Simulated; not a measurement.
A starting guess for ZnS:

```xyz
4
Lattice="3.6993 0.0000 0.0000 -1.8497 3.2037 0.0000 0.0000 0.0000 5.1559" Properties=species:S:1:pos:R:3 pbc="T T T"
Zn     0.0000     0.0000     0.0000
Zn     0.0000     0.0000     2.5780
S      0.0000     2.1358     1.2890
S      1.8497     1.0679     3.8670
```

### Question
What pressure does r²SCAN in a plane-wave PAW code find here?

### Answer
9.1 GPa.

### Question
Cell and atoms are relaxed under the start's symmetry. What changes?

### Answer
The volume grows by 7.4 % and the energy changes by -132 meV/atom; space group P6_3/mmc. Structure at the end of this first relaxation, on a coarse k-mesh:
```xyz
4
Lattice="3.5900 0.0000 0.0000 -1.7950 3.1091 0.0000 0.0000 0.0000 5.8781" Properties=species:S:1:pos:R:3 pbc="T T T"
Zn     0.0000     0.0000     0.0000
Zn     0.0000     0.0000     2.9390
S      0.0000     2.0727     1.4695
S      1.7950     1.0364     4.4086
```

The cell is a constructed one: a structure type filled with these elements; neither database checked (COD, Materials Project) lists it. It is not the phase usual at ambient conditions (space group No. 186, 216). The r²SCAN relaxation kept the symmetry of its start; whether a distortion lowers the energy is not shown.

Potentials: the later of the program's two PAW sets.
